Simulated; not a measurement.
All numbers below come from DFT PBE, scalar-relativistic, plane waves, PAW. Cutoff 420 eV, Γ-centred meshes of about 0.25 Å⁻¹ or finer for metals and 0.3 Å⁻¹ for insulators (2π included), Gaussian smearing. No spin polarisation.

A search for Be2ZnTe5 relaxed 24 candidates briefly (structure types from databases with the species swapped, cells proposed by chemical analogy and random cells on Wyckoff sites, of up to 8 atoms) and refined the best few, then tested the leader with random kicks.

The zero of energy is the elements' standard structures at the same level; no fitted shifts are applied.

**Question.** Which structure came out lowest?

**Answer.** Space group I4 (No. 79), tetragonal, a = 7.843 Å, c = 6.680 Å. Be is surrounded by 4 Te at 2.46–2.47 Å; Zn has 5 Te at 2.78–2.85 Å; Te on a site of symmetry 1 is surrounded by 2 Be at 2.46–2.47 Å, 1 Zn at 2.85 Å and 1 Te at 3.08 Å; around Te on a site of symmetry 4 lie 1 Zn at 2.78 Å and 4 Te at 3.08 Å. It came from a cell proposed by chemical analogy (I4/m), after a further fall when its atoms were moved at random. Its energy over the elements is −0.157 eV/atom, and it has a gap of 0.42 eV on the mesh. Its phonons weren't computed.

```cif
data_structure
_symmetry_space_group_name_H-M 'I4'
_symmetry_Int_Tables_number 79
_cell_length_a 7.8435
_cell_length_b 7.8435
_cell_length_c 6.6798
_cell_angle_alpha 90.000
_cell_angle_beta 90.000
_cell_angle_gamma 90.000
_cell_volume 410.94
loop_
_atom_site_label
_atom_site_type_symbol
_atom_site_symmetry_multiplicity
_atom_site_Wyckoff_symbol
_atom_site_fract_x
_atom_site_fract_y
_atom_site_fract_z
_atom_site_occupancy
Be1 Be 4 b 0.00000 0.50000 0.23808 1
Zn1 Zn 2 a 0.00000 0.00000 0.57271 1
Te1 Te 8 c 0.85137 0.32331 0.48933 1
Te2 Te 2 a 0.00000 0.00000 0.98933 1
```

It is the lowest that this search found, not a proven ground state; larger cells weren't tried, and a mixture of other phases may lie lower. Spin–orbit coupling, which can matter for Te, is left out. Kohn–Sham gaps at this level usually fall short of measured ones. The missing spin–orbit coupling can work the other way here. The reference form of Te is held partly by dispersion forces, which this level lacks. The runs of the search kept here took about 230 CPU minutes on AMD EPYC 7R43 64-Core Processor (Zen 3), a shared host. Some types were kept out of the candidates beforehand, so the set may lack a known form.
